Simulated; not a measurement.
Input, command and steps of a relaxation.

```yaml
crystal:
  lattice:
    - [-1.5289945933, 1.5289945933, 5.9226674511]
    - [1.5289945933, -1.5289945933, 5.9226674511]
    - [1.5289945933, 1.5289945933, -5.9226674511]
  atoms:
    - { symbol: Be, position: [0.0, 0.0, 0.0] }
    - { symbol: Hg, position: [0.3624218403, 0.3624218403, 0.0] }
    - { symbol: Hg, position: [0.6375781597, 0.6375781597, 0.0] }
basis:
  ecutwfc: 420
kpoints:
  mp_grid: { grid: [20, 20, 20] }
hamiltonian:
  xc: pbe
scf:
  occupations: { method: gaussian, width: 0.1 }
output:
  forces: true
  stress: true
  eigenvalues: true
relax:
  adjacent_minimum: "off"
  f_tol: 0.01
  max_steps: 60
  cell: { stress_tol: 0.1 }
```

```bash
dft run input.yaml --threads 1 --pin off --max-ram 1331MiB --backend cpu --events-out ev --progress --plain --runs-dir out
```

All numbers below come from DFT PBE, scalar-relativistic, plane waves, PAW.

Of 4 frames 3 are shown, positions in Å and forces in eV/Å; the SCF threshold varies from step to step. Steps run on the plane waves of an earlier cell, with a Pulay correction in the pressure. The basis is chosen afresh for the last frame, the zero of the energies, and at times for earlier ones too; energy and pressure step there, also at an unchanged geometry. The mark taken_back stands on steps that the optimiser undid.

```xyz
3
Lattice="-1.5290 1.5290 5.9227 1.5290 -1.5290 5.9227 1.5290 1.5290 -5.9227" Properties=species:S:1:pos:R:3:forces:R:3 pbc="T T T" step=1 free_energy_over_end_meV_per_atom=0.04 pressure_GPa=0.18
Be    0.0000    0.0000    0.0000    0.0000    0.0000    0.0000
Hg    0.0000    0.0000    4.2930    0.0000    0.0000    0.0014
Hg    0.0000    0.0000    7.5523    0.0000    0.0000   -0.0014
3
Lattice="-1.5343 1.5343 5.9325 1.5343 -1.5343 5.9325 1.5343 1.5343 -5.9325" Properties=species:S:1:pos:R:3:forces:R:3 pbc="T T T" step=2 free_energy_over_end_meV_per_atom=0.21 pressure_GPa=-0.22 taken_back
Be    0.0000    0.0000    0.0000    0.0000    0.0000    0.0000
Hg    0.0000    0.0000    4.3101    0.0000    0.0000   -0.0283
Hg    0.0000    0.0000    7.5548    0.0000    0.0000    0.0283
3
Lattice="-1.5316 1.5316 5.9224 1.5316 -1.5316 5.9224 1.5316 1.5316 -5.9224" Properties=species:S:1:pos:R:3:forces:R:3 pbc="T T T" step=4 free_energy_over_end_meV_per_atom=0.00 pressure_GPa=-0.03
Be    0.0000    0.0000    0.0000    0.0000    0.0000    0.0000
Hg    0.0000    0.0000    4.2932    0.0000    0.0000    0.0051
Hg    0.0000    0.0000    7.5517    0.0000    0.0000   -0.0051
```

Spin–orbit coupling is left out, which can shift energies with elements as heavy as these.

Run time: the PBE cell relaxation behind this (3 atoms in its input) took 2.1 min (wall time) on one thread (processor not recorded). The program was a development build.
